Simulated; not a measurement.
According to the unnamed program at the PBE level (PAW), MoN in the hexagonal phase (P-6m2; Mo on 1a, N on 1f) relaxes to a = 2.871 Å, c = 2.851 Å. Mo has 6 nearest neighbours from 2.19 Å (trigonal prismatic); N has 6 nearest neighbours from 2.19 Å (trigonal prismatic). Its formation energy from the elements is -0.29 eV/atom, with no fitted shifts.

Electronic character: metallic (no gap).

An equation-of-state fit gives a bulk modulus of 344 GPa.

The cell is a constructed one: a structure type filled with these elements; the Crystallography Open Database copy checked does not list it. COD files the formula under space group No. 186, so this cell is another polymorph or a model. Whether it is the stable phase at ambient conditions was not checked. Symmetry was held in the PBE relaxation; its stability against distortions is not shown here. No spin polarisation was allowed. The volume moved by 18 % from the start of the relaxation. With an odd number of electrons in the cell and no spin polarisation, the count alone makes it a metal. The references are the lowest solids computed at this level, not always the standard phases (solids in place of the gases). Spin–orbit coupling is left out wherever it is not named.

Potentials: the later of the program's two PAW sets.
